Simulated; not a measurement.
W2CS2:
```xyz
5
Lattice="3.0663 0.0000 0.0000 -1.5332 2.6555 0.0000 0.0000 0.0000 38.0000" Properties=species:S:1:pos:R:3 pbc="T T F"
S      0.0000     0.0000    16.0371
W      1.5332     0.8852    17.6635
C      0.0000     0.0000    19.0000
W      0.0000     1.7704    20.3365
S      0.0000     0.0000    21.9629
```
The layer is periodic in x and y and isolated along z.

Relaxed with PBE. Special points in fractions of this cell's reciprocal vectors: Γ (0.000, 0.000, 0.000); M (0.500, 0.000, 0.000); K (0.333, 0.333, 0.000).

Task: List the band energies nearest the Fermi level at these points for DFT-PBE with PAW potentials.

Result: In eV from the Fermi level; about four levels below and three above (degenerate sets whole), none deeper than 8.9 eV; points with the same levels are listed once.

```
k                          below                above
-  -----------------------------  -------------------
Γ  -1.72 -1.72 -1.45 -0.15 -0.15       1.64 2.37 2.37
M        -2.52 -2.21 -1.51 -0.01       2.58 2.80 2.99
K        -3.86 -3.04 -0.45 -0.45  1.80 1.80 3.25 3.25
```

Space group P-3m1 (M2XT2 MXene (hcp sites)-type). The layer was typed in or built on a layer type; whether it exists free-standing was not checked. Symmetry was held in the PBE relaxation; its stability against distortions is not shown here. No spin polarisation was allowed. Spin–orbit coupling is left out wherever it is not named.

Potentials: the later of the program's two PAW sets.
